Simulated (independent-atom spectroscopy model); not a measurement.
Calculated for a thin film: kinematic factor at the mean atomic weight, Rutherford cross section in the laboratory frame with L'Ecuyer screening, area = atoms × cross section. Energy loss, isotope splitting and nuclear resonances are left out, resolution is ideal, and atoms about as light as the ion give no peak. Conditions: 0.2 MeV ¹H ions, scattering angle 160°.

Q: Which composition gives this spectrum?

```
energy (keV)  relative intensity
       189.8                90.9
       194.7               100.0
```

In this model the signal per atom, relative to the largest, is 0.303 for the peak at 189.8, 1.00 for the peak at 194.7.

A. Pm₂As₃
B. Pm₃As₂
C. Pm₂As
D. PmAs₃

A: D. Assignments: 189.8 As, 194.7 Pm. Intensity over signal per atom gives As 90.9/0.303 ≈ 300, Pm 100.0/1.00 ≈ 100, in the ratio 3 : 1.
